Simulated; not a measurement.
The relaxed structure here is a generated cell of Mg: the first start was made by placing the elements on the sites of a structure type, and the end was not matched to a known phase here, so it may be hypothetical. Known forms of Mg include space group No. 194.

A relaxed structure of Mg. Level of theory: r2SCAN (plane waves to 500 eV, PAW, scalar-relativistic).

```
CELL_PARAMETERS angstrom
      5.06949     0.00000     0.00000
     -2.53475     4.39031     0.00000
      0.00000     0.00000     3.08289
ATOMIC_POSITIONS crystal
  Mg 0.00000 0.00000 0.00000
  Mg 0.33333 0.66667 0.50000
  Mg 0.66667 0.33333 0.50000
```

Q: Find the space group and the Wyckoff positions (tolerance 0.01 Å).

A: Space group P6/mmm (No. 191); a = b = 5.069 Å, c = 3.083 Å, α = β = 90.00°, γ = 120.00°

```csv
atom,site,symmetry,x,y,z
Mg,1a,6/mmm,0.0000,0.0000,0.0000
Mg,2d,-6m2,0.3333,0.6667,0.5000
```

Q: Give the shortest distances between elements (the closest pairs, up to four, under 3.6 Å).

A: Mg–Mg 2.93 Å.

- Volume per atom = 22.87 Å³
- Band gap = zero (metallic)
- Density of states at the Fermi level = about 0.37 states/eV/atom (0.05 eV Fermi–Dirac broadening, 11×11×15 k-mesh)

No spin polarisation in the result.

The run could not lower the symmetry of its start; a shaken copy of this end point relaxes with r2SCAN to I4/mmm (No. 139), 0.04 eV/atom lower.
